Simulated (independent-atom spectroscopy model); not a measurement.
**PtS: electron backscattering and penetration**

Material: PtS, density 10.101 g/cm³ (from a DFT-relaxed cell). Simulated by single-scattering Monte Carlo in a thick homogeneous target (6000 tracks per energy, so values carry statistical noise): Dirac partial-wave elastic cross sections of free atoms and continuous slowing down by the Joy-Luo formula, without straggling or secondary electrons. Tracks are followed down to 3 % of the beam energy or 100 eV, whichever is larger.

Beam tilt 45° from the normal.

```
beam (keV)  backscatter coefficient  mean exit energy / beam energy  depth holding 99 % of tracks (nm)  median deposition depth (nm)  radius holding 90 % of exits (nm)
         3                     0.49                            0.74                                 57                            14                                 30
        30                     0.56                            0.80                               1800                           480                                970
        50                     0.55                            0.81                               4000                          1100                               2100
```

Run: 2.1 s of CPU time on 1 thread of Intel(R) Xeon(R) Processor @ 2.60GHz (shared host), peak memory 0.87 GiB.
